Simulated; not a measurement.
With PBEsol (plane waves, PAW), MoN$_{2}$ in the trigonal phase (R3m; Mo on 3a, N on 3a, N on 3a) relaxes to a = 2.971 Å, c = 13.462 Å. N on 3a has 3 nearest neighbours from 2.03 Å (trigonal pyramidal); N on 3a has 3 nearest neighbours from 2.03 Å (trigonal pyramidal). Its formation energy from the elements is 0.35 eV/atom, with no fitted shifts.

Electronic character: metallic (no gap). The magnetic state found is ferromagnetic. The net moment is 0.29 μB per atom.

The start of the workflow was typed in or built on a structure type; neither database checked (COD, Materials Project) lists it. Whether it is the stable phase at ambient conditions was not checked. Symmetry was held in the PBEsol relaxation; its stability against distortions is not shown here. Spin order of the final state: ferromagnetic, the only order run, not a proven ground state. The cell computed holds one magnetic atom, so no antiferromagnetic order was within reach. Its formation energy is positive at this level, so the cell may be metastable or incomplete. No Hubbard U is applied. A crystal of weakly bound layers computed without a dispersion correction: the cell and the soft elastic constants depend strongly on that. The references are the lowest solids computed at this level, not always the standard phases (solids in place of the gases). Spin–orbit coupling is left out wherever it is not named.

Potentials: the earlier of the program's two PAW sets. The files were generated under PBE; for other functionals the program regenerates the frozen cores, and for LDA and PBEsol the local potential too.
